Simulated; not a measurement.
**Calculated Bi-209 nuclear quadrupole resonance for Bi2Se3 at a changed volume**

Cell: a COD entry, relaxed with PBE at fixed cell and then changed (volume scaled by 1.06, ions relaxed).

```xyz
5
Lattice="2.0035 1.1567 9.3220 -2.0035 1.1567 9.3220 0.0000 -2.3134 9.3220" Properties=species:S:1:pos:R:3 pbc="T T T"
Bi    0.0000    0.0000   16.7219
Bi    0.0000    0.0000   11.2440
Se    0.0000    0.0000   22.1853
Se    0.0000    0.0000    5.7806
Se    0.0000    0.0000    0.0000
```

Atom numbers follow the list; atoms alike are taken as one site, whose name carries the number of the first.

The numbers come from a DFT calculation (PBE, plane waves and PAW, scalar-relativistic, 420 eV cutoff, Γ-centred 14×14×14 k-points, Fermi–Dirac smearing 0.05 eV).

Bi-209: I = 9/2, Q = -516.0 mb (year-2017 value). Static lattice, zero field.

Question: The simulated lines lie at 0.929, 1.86, 2.79, 3.72 MHz. What are |C_Q|, η and |V_zz| at Bi?

Answer: For I = 9/2 and η = 0 the lines are |C_Q|/24 times 1, 2, 3 and 4; η shifts the lowest up most. Here |C_Q| = 22.3 MHz, η = 0.00 and |V_zz| = 1.79 × 10²¹ V/m². The calculation gives V_zz positive; the lines don't show the sign. The site has 6 Se at 2.82–3.01 Å.

An axis of threefold or higher order runs through Bi, so V_zz lies along it and η is zero.

With no gap above 0.1 eV, as in a metal, the gradients can converge slowly in k. Spin–orbit coupling is left out, which by the program's warning shifts gradients at and beside heavy atoms such as Bi by some per cent, and by up to a factor of two. Newer work puts Q(²⁰⁹Bi) near −420 mb, which would lower these couplings by about a fifth. Semilocal functionals make gaps too small and can close them, so the real compound need not be a metal. At this changed cell the PBE pressure is 7 GPa.

Run time: the run behind this (5 atoms in its input) took 2.8 min of wall time on one thread of Intel Xeon 6975P-C (Granite Rapids), with a peak memory of 1.6 GiB. Launch command: `dft run input.yaml --threads 1 --pin off --max-ram 3072MiB --backend cpu --events-out ev --progress --plain --runs-dir out`. The host was shared, so the time is rough. The program was a development build.
